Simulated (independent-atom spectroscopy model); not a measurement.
## Angle-resolved photoemission from 0.45 nm Nb₂O₅ on Si

Model calculation of the angle-resolved photoelectron peak ratio of a uniform film on a substrate, with effective attenuation lengths from TPP-2M inelastic mean free paths (nominal band gaps) corrected for elastic scattering by the single-scattering albedo, Dirac-Hartree-Slater cross sections, magic-angle geometry in the dipole approximation. Angles are from the surface normal. Film Nb₂O₅ (4.07 g/cm³) on Si (2.33 g/cm³), photon energy 1486.7 eV, peaks O 1s (film) and Si 2s (substrate).

Attenuation lengths: 1.74 nm for the film peak in the film, 2.31 nm for the substrate peak in the film and 2.75 nm in the substrate.

The ratio is R = R∞·[1 − exp(−d/(L_f cos θ))]/exp(−d/(L_s cos θ)), with L_f and L_s the first two lengths and R∞ = 1.780 the ratio of the bulk signals, which holds the third.

```tsv
emission angle (°)	film/substrate ratio
0	0.493
10	0.501
20	0.527
30	0.576
40	0.658
45	0.718
50	0.799
55	0.908
```
